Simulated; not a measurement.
# ScCu: stiffness from a series of strains

```yaml
crystal:
  lattice:
    - [3.25600, 0.00000, 0.00000]
    - [0.00000, 3.25600, 0.00000]
    - [0.00000, 0.00000, 3.25600]
  atoms:
    - { symbol: Sc, position: [0.50000, 0.50000, 0.50000] }
    - { symbol: Cu, position: [0.00000, 0.00000, 0.00000] }
```

Atoms are numbered in the order listed.

The cell comes from COD entry 1523972, which wasn't checked; take it as a given geometry.

Level of theory: DFT, LDA, all-electron LAPW, scalar-relativistic.

Settings: a Γ-centred 11×11×11 k mesh, Fermi–Dirac smearing of 0.05 eV, basis error target 0.5 meV/atom, no spin polarisation.

The strain is applied along the Cartesian axes of the cell as listed (γ is the engineering shear, twice εxy = εyz = εzx). Fractional coordinates are held (clamped ions).

σ is the change of stress from the unstrained cell, whose pressure is -7.60 GPa (positive in compression); in σ tension is positive, so slopes are stress–strain coefficients at that pressure. In a metal the k mesh adds noise.

Only quantities that a quadratic follows smoothly over the whole series are listed; rougher ones are left out.

| γ | σxy (GPa) |
| --- | --- |
| -0.0200 | -0.85 |
| -0.0100 | -0.40 |
| 0.0000 | 0.00 |
| 0.0200 | 0.76 |

Problem. Fit the series and read off the stiffness at zero strain.

Solution. Least-squares fits y = p0 + p1 x + p2 x² to the rows give σxy (GPa): p1 = 40.1, p2 = -120. So C44 (clamped ions) = 40 GPa.

Problem. One run, at γ = 0.0100, is withheld. Predict its row.

Solution. The fits give 0.39; the run gave 0.38.

Time and hardware: 5 timed runs behind this (inputs of 2 atoms) took 13 to 25 s of wall time each (median 23 s), on one thread of Intel Xeon Platinum 8488C (Sapphire Rapids). Launch command: `dft run input.yaml --threads 1 --pin off --max-ram 3072MiB --backend cpu --events-out ev --progress --plain --runs-dir out`. The hosts were shared, so the times are rough. The program was a development build.
